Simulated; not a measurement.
Input file for the program:

Input:
```yaml
crystal:
  lattice:
    - [4.1376951323, 0.0, 0.0]
    - [-2.0688475662, 3.5833490977, 0.0]
    - [0.0, 0.0, 38.0]
  periodic: [true, true, false]
  atoms:
    - { symbol: Ge, position: [0.3333333333, 0.6666666667, 0.4922742] }
    - { symbol: Ge, position: [0.6666666667, 0.3333333333, 0.5077258] }
    - { symbol: I, position: [0.3333333333, 0.6666666667, 0.4245821] }
    - { symbol: I, position: [0.6666666667, 0.3333333333, 0.5754179] }
kpoints:
  mp_grid: { grid: [12, 12, 1] }
basis: { xc_grid: 2 }
hamiltonian:
  xc: pbe
  pseudopotentials: { kind: paw }
scf:
  occupations: { method: gaussian, width: 0.05 }
relax:
  f_tol: 0.02
  max_steps: 150
  cell: {}
output:
  eigenvalues: true
```

Output (shortened):

```
Pseudopotential: Ge, paw, valence charge 14
Pseudopotential: I, paw, valence charge 17
Functional definition: PBE
Crystal: 4 atoms, lattice volume = 563.419 Å³
Basis set: ecut = 420 eV, 10807 PW (Γ), exchange–correlation on 60×60×512 points (8 copies of the dense FFT grid, shifted against one another)
Bands: 38, of which v1, the nominal top of the filled ones, is band 31 counted from 1 (30 counted from 0)
Symmetry: 12 space group operations
Space group: P-3m1 (ITA 164), of the structure as read, at distance tolerance 8.3e-5 Å
k-points: 19 of 144
SCF 1 converged in 9 iterations: F = -23616.242153 eV  dr2 = 1.86e-11
relax step   1: F+E_penalty+E_count = -23616.24215270 eV  Δ(F+E_penalty+E_count) = +0.000e0 eV  max|allowed force component| = 7.184e-1 eV/Å  Δτ_max = 0.0000 Å  P = +2.951 N/m  Ω = 563.419 Å³  fix = [c, alpha, beta]  reactions: c +0.000 N/m  (9 SCF iters, dr2 …
Crystal: 4 atoms, lattice volume = 579.654 Å³
Basis set: ecut = 420 eV, 11173 PW (Γ), exchange–correlation on 60×60×512 points (8 copies of the dense FFT grid, shifted against one another)
SCF 2 converged in 7 iterations: F = -23616.338264 eV  dr2 = 2.58e-8
relax step   2: F+E_penalty+E_count = -23616.33826397 eV  Δ(F+E_penalty+E_count) = -9.611e-2 eV  max|allowed force component| = 1.817e-1 eV/Å  Δτ_max = 0.0881 Å  P = +1.189 N/m  Ω = 579.654 Å³  energy of the carried Pulay correction = -4.565e-4 eV  fix = [c, …
Crystal: 4 atoms, lattice volume = 595.462 Å³
Basis set: ecut = 420 eV, 11617 PW (Γ), exchange–correlation on 60×60×512 points (8 copies of the dense FFT grid, shifted against one another)
SCF 3 converged in 6 iterations: F = -23616.368008 eV  dr2 = 5.40e-8
relax step   3: F+E_penalty+E_count = -23616.36800803 eV  Δ(F+E_penalty+E_count) = -2.974e-2 eV  max|allowed force component| = 1.510e-1 eV/Å  Δτ_max = 0.0482 Å  P = +0.510 N/m  Ω = 595.462 Å³  energy of the carried Pulay correction = -8.888e-4 eV  fix = [c, …
Crystal: 4 atoms, lattice volume = 604.653 Å³
Basis set: ecut = 420 eV, 11761 PW (Γ), exchange–correlation on 60×60×512 points (8 copies of the dense FFT grid, shifted against one another)
SCF 4 converged in 5 iterations: F = -23616.374615 eV  dr2 = 4.29e-8
relax step   4: F+E_penalty+E_count = -23616.37461457 eV  Δ(F+E_penalty+E_count) = -6.607e-3 eV  max|allowed force component| = 6.028e-2 eV/Å  Δτ_max = 0.0111 Å  P = +0.170 N/m  Ω = 604.653 Å³  energy of the carried Pulay correction = -1.135e-3 eV  fix = [c, …
Crystal: 4 atoms, lattice volume = 608.960 Å³
Basis set: ecut = 420 eV, 11809 PW (Γ), exchange–correlation on 60×60×512 points (8 copies of the dense FFT grid, shifted against one another)
SCF 5 converged in 5 iterations: F = -23616.375566 eV  dr2 = 4.36e-8
relax step   5: F+E_penalty+E_count = -23616.37556611 eV  Δ(F+E_penalty+E_count) = -9.515e-4 eV  max|allowed force component| = 3.498e-3 eV/Å  Δτ_max = 0.0040 Å  P = +0.012 N/m  Ω = 608.960 Å³  energy of the carried Pulay correction = -1.249e-3 eV  fix = [c, …
Crystal: 4 atoms, lattice volume = 608.960 Å³
SCF 6 converged in 9 iterations: F = -23616.376887 eV  dr2 = 3.90e-12
relax step   6: F+E_penalty+E_count = -23616.37688670 eV  Δ(F+E_penalty+E_count) = -1.321e-3 eV  max|allowed force component| = 3.576e-3 eV/Å  Δτ_max = 0.0000 Å  P = +0.019 N/m  Ω = 608.960 Å³  fix = [c, alpha, beta]  reactions: c +0.000 N/m  stress off …
SCF converged after 9 iterations
Free energy (F): -23616.376887 eV
Harris-Foulkes:  -23616.376887 eV  (|F-HF|=2.18e-10)
Internal energy: -23616.376296 eV  (E = F + TS)
E sigma→0 (E₀):  -23616.376591 eV
Entropy (-TS):   -0.000591 eV (-0.148 meV/atom)
Fermi energy:    -5.045625 eV
--- Per-component energies (eV) ---
  E_band       = -1813.632732
  E_kinetic    = 596.460787
  E_local      = -160487.101745  (includes V_loc(G=0)·N_el)
  E_nonlocal   = 652.701005
  E_hartree    = 79630.410273
  E_xc         = -404.756901
  E_vxc        = -382.787803  (∫ρ·V_xc dr)
  E_paw        = -13669.455619  (= ΣΔE_a)
  E_vpaw       = -1453.725821  (= ΣTr[D̂ρ^β])
  E_aug_tail   = 0.000638  (compensation charges beyond the density's cutoff)
  E_ewald      = 70065.365266
  E_smearing   = -0.000591  (= −TS)
  E_closure    =  0.000000  (closes the sum)
  Σ components = -23616.376887   (vs F -23616.376887, Δ=0.00e0)
--- Forces (eV/Å), atoms counted from 1 ---
  atom   1  Ge     0.00000000     0.00000000     0.00357598
  atom   2  Ge     0.00000000     0.00000000    -0.00357598
  atom   3  I      0.00000000     0.00000000    -0.00071258
  atom   4  I      0.00000000     0.00000000     0.00071258
  max |Σ_I F_I| component: 1.86e-17 eV/Å
--- 2D stress c σ (N/m, compression-positive) ---
        0.019094       0.000000       0.000000
        0.000000       0.019094       0.000000
        0.000000       0.000000       0.000000
  P = ½ c Tr σ = 0.0191 N/m
--- Band table (eV; the first three rows and the last of 19) ---
  k-point 0: bands = ["-49.7428", "-49.7428", "-49.6641", "-49.6641", "-49.6641", "-49.6641", "-49.4548", "-49.4548", "-49.4548", "-49.4548", "-29.9652", "-29.9652", "-29.9557", "-29.9369", "-29.9369", "-29.9047", "-29.8302", "-29.8302", "-29.8042", …
  k-point 1: bands = ["-49.7428", "-49.7428", "-49.6641", "-49.6641", "-49.6641", "-49.6641", "-49.4548", "-49.4548", "-49.4547", "-49.4547", "-29.9686", "-29.9674", "-29.9578", "-29.9344", "-29.9329", "-29.9014", "-29.8347", "-29.8346", "-29.8016", …
  k-point 2: bands = ["-49.7428", "-49.7428", "-49.6641", "-49.6641", "-49.6641", "-49.6641", "-49.4547", "-49.4547", "-49.4546", "-49.4546", "-29.9751", "-29.9719", "-29.9621", "-29.9291", "-29.9260", "-29.8925", "-29.8441", "-29.8430", "-29.7972", …
  k-point 18: bands = ["-49.7426", "-49.7426", "-49.6642", "-49.6642", "-49.6642", "-49.6642", "-49.4545", "-49.4545", "-49.4545", "-49.4545", "-29.9978", "-29.9796", "-29.9796", "-29.9139", "-29.8784", "-29.8784", "-29.8710", "-29.8392", "-29.8392", …
  ° read free of the cell's end (the report's vacuum.weakly_bound_levels)
--- Relaxed structure (5 steps of the walk, 5 accepted, 1 SCFs on fresh bases) ---
  F+E_penalty+E_count = -23616.37688670 eV   max|allowed force component| = 3.576e-3 eV/Å   (the final SCF, on the basis selected at the relaxed cell)
  cell:  # Å, volume = 608.9597 Å³
    - [4.301670803029219, 3.001158508738649e-11, 9.234070096917636e-82]
    - [-2.1508354015406, 3.7253561941261033, 4.5797835162258575e-83]
    - [8.480437839450743e-81, 5.381850998814084e-81, 38.0]
  atoms:
    - { symbol: Ge, position: [0.33333333333333337, 0.6666666666666667, 0.49094539814251753] }
    - { symbol: Ge, position: [0.6666666666666667, 0.3333333333333334, 0.5090546018574825] }
    - { symbol: I, position: [0.33333333333333337, 0.6666666666666667, 0.4235520081907095] }
    - { symbol: I, position: [0.6666666666666667, 0.3333333333333334, 0.5764479918092906] }
```

Cost: roughly 2.5 core-minutes on shared cores.

The layer was typed in or built on a layer type; whether it exists free-standing was not checked. Symmetry was held in the PBE relaxation; whether a distortion lowers the energy is not shown. Spin–orbit coupling is left out wherever it is not named.

Potentials: the later of the program's two PAW sets.

The program is a plane-wave DFT code.
